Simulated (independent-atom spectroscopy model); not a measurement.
# Nd₅Sb₃: photoelectron survey

Material: Nd₅Sb₃, density 7.302 g/cm³ (from a DFT-relaxed cell). Simulated without chemical shifts from Dirac-Slater cross sections, dipole angular factors and TPP-2M paths; analyser transmission is flat. The TPP-2M gap parameter is set to 0, which shortens the paths if the solid is an insulator. Listed are full shells bound by more than 14 eV, with kinetic energy above 150 eV and area above 1 % of the strongest (a doublet is listed only if both partners pass the cuts on binding and kinetic energy, and then whole if its stronger partner passes 1 %); Auger lines and the 2s levels of N, O and F are left out, and shallow levels are bands in real solids.

Input settings:

```yaml
task: "xps"
elements: ["Nd", "Sb"]
counts: [5, 3]
density: 7.302   # g/cm^3
photon_energy: 1253.6   # eV
source_analyser_angle: 54.7   # deg
valence_electrons: 60
tpp_gap_parameter: 0.0   # eV
```

Conditions: photon energy 1253.6 eV, 54.7° between source and analyser.

| binding energy (eV) | assignment | relative intensity |
| --- | --- | --- |
| 21.1 | Nd 5p | 5.0 |
| 32.1 | Sb 4d5/2 | 9.0 |
| 33.3 | Sb 4d3/2 | 6.2 |
| 37.5 | Nd 5s | 1.7 |
| 95.6 | Sb 4p | 11.8 |
| 120.5 | Nd 4d | 58.7 |
| 153.2 | Sb 4s | 3.3 |
| 224.6 | Nd 4p3/2 | 20.3 |
| 243.3 | Nd 4p1/2 | 9.3 |
| 319.2 | Nd 4s | 7.6 |
| 528.2 | Sb 3d5/2 | 55.2 |
| 537.5 | Sb 3d3/2 | 37.6 |
| 766.4 | Sb 3p3/2 | 21.1 |
| 812.7 | Sb 3p1/2 | 9.3 |
| 940.0 | Sb 3s | 5.3 |
| 980.4 | Nd 3d5/2 | 100.0 |
| 1003.3 | Nd 3d3/2 | 65.3 |
